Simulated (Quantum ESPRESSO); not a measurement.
```cif
data_S3Se3Zn6
_chemical_formula_sum 'S3 Zn6 Se3'
_space_group_name_H-M_alt 'R3m :H'
_space_group_IT_number 160
_space_group_name_Hall 'R 3 -2"'
_cell_length_a 3.88438
_cell_length_b 3.88438
_cell_length_c 19.03995
_cell_angle_alpha 90.000
_cell_angle_beta 90.000
_cell_angle_gamma 120.000
loop_
_atom_site_label
_atom_site_type_symbol
_atom_site_symmetry_multiplicity
_atom_site_Wyckoff_symbol
_atom_site_fract_x
_atom_site_fract_y
_atom_site_fract_z
_atom_site_occupancy
S1 S 3 a 0.00000 0.00000 0.87452 1
Zn1 Zn 3 a 0.00000 0.00000 0.99612 1
Zn2 Zn 3 a 0.00000 0.00000 0.50374 1
Se1 Se 3 a 0.00000 0.00000 0.37564 1
```
(The calculation used a cell of 4 atoms; values per cell refer to that cell.)

Cell and atoms were relaxed with PBEsol from Materials Project entry mp-1215446, within its symmetry.

Question: What does norm-conserving PBE (stringent potentials; Quantum ESPRESSO, 104 Ry, without SOC) give for the electronic structure near the Fermi level?

Answer: The PBE gap is direct, 1.55 eV at Γ. Spin-orbit splittings are left out.

The structure is a Materials Project entry; no match was found in the copy of COD used, and its stability was not checked.
